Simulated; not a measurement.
A starting guess for Ti:

```yaml
crystal:
  lattice:
    - [2.95000, 0.00000, 0.00000]
    - [-1.47500, 2.55477, 0.00000]
    - [0.00000, 0.00000, 4.68460]
  atoms:
    - { symbol: Ti, position: [0.33333, 0.66667, 0.75000] }
    - { symbol: Ti, position: [0.66667, 0.33333, 0.25000] }
```

### Question
What pressure does r²SCAN (plane waves, PAW) find here?

### Answer
-2.2 GPa.

### Question
Cell and atoms are relaxed under the start's symmetry. What changes?

### Answer
The volume shrinks by 2.0 % and the energy changes by -3 meV/atom; space group P6_3/mmc. Structure at the end of this relaxation, on a 13×13×7 k-mesh:
```yaml
crystal:
  lattice:
    - [2.93569, 0.00000, 0.00000]
    - [-1.46785, 2.54238, 0.00000]
    - [0.00000, 0.00000, 4.63725]
  atoms:
    - { symbol: Ti, position: [0.33333, 0.66667, 0.75000] }
    - { symbol: Ti, position: [0.66667, 0.33333, 0.25000] }
```

Symmetry was held in the r²SCAN relaxation. The run is not spin-polarised.

Potentials: the later of the program's two PAW sets.
